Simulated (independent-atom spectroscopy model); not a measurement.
X-ray reflectivity of NbN / GaN

Calculated: specular X-ray reflectivity by Parratt recursion with Névot-Croce roughness and Henke factors; no beam divergence or background; θ is the grazing angle of incidence, not 2θ. Photon energy 10000 eV; layers from the top.

| layer | density (g/cm³) | thickness (nm) | roughness of its top (nm) |
| --- | --- | --- | --- |
| NbN | 7.55 | 18 | 0.75 |
| GaN | 6.15 | substrate | 0.2 |

| θ (°) | log₁₀ R |
| --- | --- |
| 0.09 | -0.01 |
| 0.13 | -0.02 |
| 0.17 | -0.02 |
| 0.21 | -0.03 |
| 0.25 | -0.05 |
| 0.29 | -0.14 |
| 0.33 | -0.63 |
| 0.37 | -1.45 |
| 0.41 | -1.33 |
| 0.45 | -1.64 |
| 0.49 | -2.25 |
| 0.53 | -2.24 |
| 0.57 | -2.16 |
| 0.61 | -2.41 |
| 0.65 | -2.96 |
| 0.69 | -3.05 |
| 0.73 | -2.83 |
| 0.77 | -2.92 |
| 0.81 | -3.35 |
| 0.85 | -3.90 |
| 0.89 | -3.56 |
| 0.93 | -3.42 |
| 0.97 | -3.62 |
| 1.01 | -4.26 |
| 1.05 | -4.58 |
| 1.09 | -4.04 |
| 1.13 | -3.97 |
| 1.17 | -4.29 |
| 1.21 | -5.31 |
| 1.25 | -5.03 |
| 1.29 | -4.50 |
| 1.33 | -4.50 |
| 1.37 | -4.92 |
| 1.41 | -6.54 |
| 1.45 | -5.33 |
| 1.49 | -4.93 |
| 1.53 | -4.99 |
| 1.57 | -5.44 |
| 1.61 | -6.17 |
| 1.65 | -5.56 |

The reflectivity stays below one half from 0.33° on. Away from its ends the grid shows 8 minima deeper than 0.02 in log₁₀ R, and log₁₀ R is -5.6 at 1.65°.
